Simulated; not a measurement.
A starting guess for Ru:

```
CELL_PARAMETERS angstrom
      2.70000     0.00000     0.00000
     -1.35000     2.33827     0.00000
      0.00000     0.00000    17.60000
ATOMIC_POSITIONS crystal
  Ru 0.00000 0.00000 0.68750
  Ru 0.33333 0.66667 0.81250
  Ru 0.66667 0.33333 0.93750
  Ru 0.33333 0.66667 0.06250
  Ru 0.66667 0.33333 0.18750
  Ru 0.00000 0.00000 0.31250
  Ru 0.33333 0.66667 0.43750
  Ru 0.66667 0.33333 0.56250
```

**Question.** What pressure and largest force component does DFT-PBE with PAW potentials find here?

**Answer.** -1.5 GPa and 0.46 eV/Å.

**Question.** Cell and atoms are relaxed under the start's symmetry. What changes?

**Answer.** The volume shrinks by 0.5 % and the energy changes by -5 meV/atom; space group P-3m1. Structure at the end of this first relaxation, on a coarse k-mesh:
```
CELL_PARAMETERS angstrom
      2.70228     0.00000     0.00000
     -1.35114     2.34024     0.00000
      0.00000     0.00000    17.48622
ATOMIC_POSITIONS crystal
  Ru 0.00000 0.00000 0.68798
  Ru 0.33333 0.66667 0.81512
  Ru 0.66667 0.33333 0.93943
  Ru 0.33333 0.66667 0.06057
  Ru 0.66667 0.33333 0.18488
  Ru 0.00000 0.00000 0.31202
  Ru 0.33333 0.66667 0.43674
  Ru 0.66667 0.33333 0.56326
```

The start of the workflow was typed in or built on a structure type; neither database checked (COD, Materials Project) lists it. It is not the phase usual at ambient conditions (space group No. 194). The PBE relaxation kept the symmetry of its start; its stability against distortions is not shown here. The run is not spin-polarised.

Potentials: the later of the program's two PAW sets.
